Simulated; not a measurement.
Q: Name crystals whose computed values (plane-wave PAW PBEsol) fall in these windows: electron conductivity mass (mₑ) 0.30 to 0.44; B₀ by P(V) fit (GPa) 32 to 41.

A: 

```json
[
 {"crystal": "Li2Se, anti-fluorite", "electron conductivity mass (mₑ)": "0.37", "B₀ by P(V) fit (GPa)": "35.1"},
 {"crystal": "SrTe, rock salt", "electron conductivity mass (mₑ)": "0.33", "B₀ by P(V) fit (GPa)": "35.7"},
 {"crystal": "KMgH3, cubic perovskite", "electron conductivity mass (mₑ)": "0.35", "B₀ by P(V) fit (GPa)": "36.5"},
 {"crystal": "AlH3, R-3c (Al on 6b, H on 18e)", "electron conductivity mass (mₑ)": "0.31", "B₀ by P(V) fit (GPa)": "35.2"},
 {"crystal": "BaTe, rock salt", "electron conductivity mass (mₑ)": "0.35", "B₀ by P(V) fit (GPa)": "32.1"}
]
```
Others may fit too.

Standing as an ambient phase not checked: KMgH3, cubic perovskite; AlH3, R-3c (Al on 6b, H on 18e). All cells were relaxed under the symmetry of their starts (and spin orders); stability against distortions was not tested throughout. Spin–orbit coupling is left out wherever it is not named.

Potentials: the later of the program's two PAW sets.
